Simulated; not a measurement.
AlPd:
```
CELL_PARAMETERS angstrom
      3.04202     0.00000     0.00000
      0.00000     3.04202     0.00000
      0.00000     0.00000     3.04202
ATOMIC_POSITIONS crystal
  Pd 0.00000 0.00000 0.00000
  Al 0.50000 0.50000 0.50000
```

Relaxed with PBEsol. Special points in fractions of this cell's reciprocal vectors: Γ (0.000, 0.000, 0.000); X (0.000, 0.500, 0.000); M (0.500, 0.500, 0.000); R (0.500, 0.500, 0.500).

### Question
List the band energies nearest the Fermi level at these points for DFT-PBEsol with spin–orbit coupling with PAW potentials.

### Answer
In eV from the Fermi level; about four levels below and three above (degenerate sets whole), none deeper than 8.9 eV; points with the same levels are listed once.

```csv
k,below,above
Γ,-3.00 -3.00 -3.00 -3.00 -2.72 -2.72,4.26 4.26 4.55 4.55 4.55 4.55
X,-2.74 -2.74 -1.12 -1.12,6.60 6.60 9.08 9.08
M,-2.71 -2.71 -1.96 -1.96,2.06 2.06 2.69 2.69
R,-1.91 -1.91 -1.91 -1.91,1.26 1.26 1.92 1.92
```

Space group Pm-3m (CsCl type). The start of the workflow was typed in or built on a structure type; the Crystallography Open Database copy checked does not list it. Its standing as an ambient phase is unchecked. The PBEsol relaxation kept the symmetry of its start; whether a distortion lowers the energy is not shown. The run is not spin-polarised.

Potentials: the later of the program's two PAW sets.
